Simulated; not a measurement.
Given:

NaMgF3 (cubic perovskite, Pm-3m), a = b = c = 3.8306 Å, α = β = γ = 90.00°.

This is the LDA-relaxed structure.

### Question
All from LDA (plane waves, PAW), unless another level is named. Estimate the Born charges (a third of the trace).

### Answer
Na +1.14, Mg +1.90, F -1.01 e.

### Question
Give the electronic dielectric constant ε∞ (DFPT).

### Answer
1.99.

The workflow started from a Materials Project entry (that database holds measured and hypothetical structures alike); the Crystallography Open Database copy checked does not list it. COD files the formula under space group No. 62, so this cell is another polymorph or a model. Whether it is the stable phase at ambient conditions was not checked. The cell was relaxed with LDA under the symmetry of its start. At this level the phase is dynamically unstable (imaginary phonons).

Potentials: the later of the program's two PAW sets.
